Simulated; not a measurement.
# Energy landscape of B2O3

4 relaxations of B2O3 ended in 4 distinct structures. Level of theory: PBEsol (plane waves to 420 eV, PAW, scalar-relativistic).

| # | space group | Pearson | type | E − E(lowest) (eV/atom) | V (Å³/atom) | gap (eV, no SOC) | coordination | runs ending here |
|---|---|---|---|---|---|---|---|---|
| 1 | Cmc2₁ | oS20 | – | 0.000 | 7.48 | 8.42 | – | 1 |
| 2 | P3₁21 | hP15 | – | 0.033 | 9.14 | 6.38 | – | 1 |
| 3 | R-3c | hR10 | – | 0.754 | 6.17 | 4.18 | – | 1 |
| 4 | Ia-3 | cI80 | bixbyite type | 1.013 | 6.12 | 6.45 | B 6 (octahedral) / 4+2, O 3+1 | 1 |

Coordination numbers (neighbours up to the widest gap in distance over summed covalent radii, below 1.35; n+m marks a second, longer set). Cmc2₁, oS20 is the lowest among the structures calculated here.

Space group Cmc2₁ (No. 36); a = 7.8261 Å, b = 4.6243 Å, c = 4.1344 Å, α = β = γ = 90.00°

```json
[
 {"atom": "B", "site": "8b", "symmetry": "1", "x": "0.3349", "y": "0.3412", "z": "0.4323"},
 {"atom": "O", "site": "4a", "symmetry": "m..", "x": "0.0000", "y": "0.2448", "z": "0.0000"},
 {"atom": "O", "site": "8b", "symmetry": "1", "x": "0.2906", "y": "0.3697", "z": "0.0814"}
]
```
(The calculation used a cell of 10 atoms; values per cell refer to that cell.)

 1 generated cell of layers, chains or molecules, poorly bound without dispersion, is left out. Each run could gain symmetry but not lose that of its start, so entries can be saddle points. From databases, or of a type measured for this composition: Cmc2₁, oS20; P3₁21, hP15; the others are generated cells (placed on structure types, drawn at random, substituted or restacked) that were not matched to a known phase here. P3₁21 is the crystal known at ambient pressure (B2O3-I) and Cmc2₁ the high-pressure phase (B2O3-II), so the order of these two here is PBEsol's static result, not the observed stability. Static energies at zero pressure. Each cell has its own k-point mesh; energy differences are given only to the digits this allows. No spin polarisation in the result. Gaps of cells over 8 atoms come from the SCF mesh and high-symmetry points alone.
